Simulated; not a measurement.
Input:

TiPbO₃:
```yaml
crystal:
  lattice:
    - [3.88456, 0.00000, 0.00000]
    - [0.00000, 3.88456, 0.00000]
    - [0.00000, 0.00000, 3.88456]
  atoms:
    - { symbol: Ti, position: [0.50000, 0.50000, 0.50000] }
    - { symbol: Pb, position: [0.00000, 0.00000, 0.00000] }
    - { symbol: O, position: [0.50000, 0.00000, 0.50000] }
    - { symbol: O, position: [0.00000, 0.50000, 0.50000] }
    - { symbol: O, position: [0.50000, 0.50000, 0.00000] }
```

This is the LDA-relaxed structure.

Question: All from the unnamed program at the LDA level (PAW), unless another level is named. Predict the formation energy from the elements (no fitted shifts).

Answer: -2.43 eV/atom.

Question: Give the electron effective mass, band 2 of 3 at the edge.

Answer: 0.42 along [100], 0.78 along [110], 0.61 along [111] (mₑ).

Question: Next, the hole effective mass?

Answer: 0.21, 0.73, 0.73 mₑ (principal values).

Question: Give the weight of the valence-edge state by species (Voronoi cells).

Answer: O 75 %, Pb 24 %.

Space group Pm-3m (cubic perovskite). This is a known high-temperature phase of the composition, computed here at zero pressure and temperature. Symmetry was held in the LDA relaxation. At this level the phase is dynamically unstable (imaginary phonons). The run is not spin-polarised. The references are the lowest solids computed at this level, not always the standard phases (solids in place of the gases). Scalar-relativistic: spin–orbit coupling is off unless named, which matters more the heavier the elements.

Potentials: the earlier of the program's two PAW sets. The files were generated under PBE; for other functionals the program regenerates the frozen cores, and for LDA and PBEsol the local potential too.

Edges and masses are those of Kohn–Sham bands, whose gap is no quasiparticle gap.
